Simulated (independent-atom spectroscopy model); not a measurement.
Angle-resolved photoemission from 0.36 nm Sn on Al₂O₃

Calculated: angle-resolved photoelectron peak ratio of a uniform film on a substrate, with effective attenuation lengths from TPP-2M inelastic mean free paths (nominal band gaps) corrected for elastic scattering by the single-scattering albedo, Dirac-Hartree-Slater cross sections, magic-angle geometry in the dipole approximation. Angles are from the surface normal. Film Sn (6.81 g/cm³) on Al₂O₃ (3.95 g/cm³), photon energy 5414.7 eV, peaks Sn 2p3/2 (film) and Al 1s (substrate).

Attenuation lengths: 2.55 nm for the film peak in the film, 5.94 nm for the substrate peak in the film and 6.94 nm in the substrate.

The ratio is R = R∞·[1 − exp(−d/(L_f cos θ))]/exp(−d/(L_s cos θ)), with L_f and L_s the first two lengths and R∞ = 2.378 the ratio of the bulk signals, which holds the third.

| emission angle (°) | film/substrate ratio |
| --- | --- |
| 0 | 0.333 |
| 10 | 0.338 |
| 20 | 0.354 |
| 30 | 0.384 |
| 40 | 0.433 |
| 45 | 0.469 |
| 50 | 0.515 |
| 55 | 0.577 |
